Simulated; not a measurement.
The end point of a relaxation of WC. These are r2SCAN (plane waves to 500 eV, PAW, scalar-relativistic) values and carry that method's errors.

```cif
data_CW
_chemical_formula_sum 'W1 C1'
_space_group_name_H-M_alt 'P 1'
_space_group_IT_number 1
_cell_length_a 2.91257
_cell_length_b 2.91257
_cell_length_c 2.83670
_cell_angle_alpha 90.000
_cell_angle_beta 90.000
_cell_angle_gamma 120.000
loop_
_space_group_symop_operation_xyz
  'x, y, z'
loop_
_atom_site_label
_atom_site_type_symbol
_atom_site_fract_x
_atom_site_fract_y
_atom_site_fract_z
_atom_site_occupancy
W1 W 0.00000 0.00000 0.00000 1
C1 C 0.66667 0.33333 0.50000 1
```

Task: Determine the symmetry and give the standard cell with its independent sites.

Result: Space group P-6m2 (No. 187); a = 2.913 Å, b = 2.913 Å, c = 2.837 Å, α = 90.00°, β = 90.00°, γ = 120.00°

| atom | site | symmetry | x | y | z |
|---|---|---|---|---|---|
| W | 1a | -6m2 | 0.0000 | 0.0000 | 0.0000 |
| C | 1f | -6m2 | 0.6667 | 0.3333 | 0.5000 |

This is the AFLOW prototype AB_hP2_187_d_a (B_h, as in WC).

Task: Give the shortest distances between elements (the closest pairs, up to four, under 3.6 Å).

Result: C–W 2.20 Å; W–W 2.84 Å; C–C 2.84 Å.

```json
{
  "volume_per_atom": "10.42 Å³",
  "band_gap": "no gap (metallic)",
  "Density of states at the Fermi level": "about 0.13 states/eV/atom (0.05 eV Fermi–Dirac broadening, 18×18×16 k-mesh)"
}
```

No spin polarisation in the result.

The run could not lose the symmetry of its start; a randomly shaken copy of 2 atoms returns to this structure.

All atoms sit on sites fixed by symmetry, so only the cell could relax.
